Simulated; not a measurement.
EuZn:
```
CELL_PARAMETERS angstrom
      3.72343     0.00000     0.00000
      0.00000     3.72343     0.00000
      0.00000     0.00000     7.45366
ATOMIC_POSITIONS crystal
  Eu 0.00000 0.00000 0.00000
  Zn 0.50000 0.50000 0.25000
  Eu 0.00000 0.00000 0.50000
  Zn 0.50000 0.50000 0.75000
```
The run started spin-polarised and ended antiferromagnetic, with the Eu layers alternating in spin along c.

Relaxed with r²SCAN. Special points in fractions of this cell's reciprocal vectors: Γ (0.000, 0.000, 0.000); X (0.000, 0.500, 0.000); M (0.500, 0.500, 0.000); Z (0.000, 0.000, 0.500); R (0.000, 0.500, 0.500); A (0.500, 0.500, 0.500).

Task: List the band energies nearest the Fermi level at these points for the unnamed program at the r²SCAN level (PAW).

Result: In eV from the Fermi level; about four levels below and three above (degenerate sets whole), none deeper than 8.9 eV; points with the same levels are listed once.

```json
[
 {"k": "Γ ↑", "below": "-0.47 -0.46 -0.40 -0.40", "above": "0.55 0.87 1.96"},
 {"k": "X ↑", "below": "-0.52 -0.51 -0.42 -0.42 -0.34", "above": "0.44 0.46 0.93"},
 {"k": "M ↑", "below": "-0.47 -0.47 -0.44 -0.33 -0.05", "above": "0.44 0.44 1.14"},
 {"k": "Z ↑", "below": "-0.46 -0.41 -0.41 -0.33", "above": "0.06 0.60 1.84"},
 {"k": "R ↑", "below": "-0.50 -0.42 -0.34 -0.31", "above": "0.96 1.26 1.64"},
 {"k": "A ↑", "below": "-0.46 -0.33 -0.14 -0.14", "above": "2.00 2.48 2.68"}
]
```

Space group Pm-3m (CsCl type). The first step of the workflow began from a Materials Project structure, measured or hypothetical; the Crystallography Open Database files this formula in space group No. 221, but the cells were not matched. Its standing as an ambient phase is unchecked. The cell was relaxed with r²SCAN under the symmetry of its start, as lowered by the spin order; its stability against distortions is not shown here. The final state is antiferromagnetic, chosen from 3 collinear starts compared on coarse meshes (ties went to the first, and starts can fall back to one state), not a proven ground state. The 4f shell is in the valence, and the state reached may lie above the lowest one. Other orbital occupations within this spin state were not tried. No Hubbard U is applied. Point labels and valley counts follow the cell and symmetry of the run, lower than the named group. Scalar-relativistic: spin–orbit coupling is off unless named, which matters more the heavier the elements.

Potentials: the later of the program's two PAW sets.
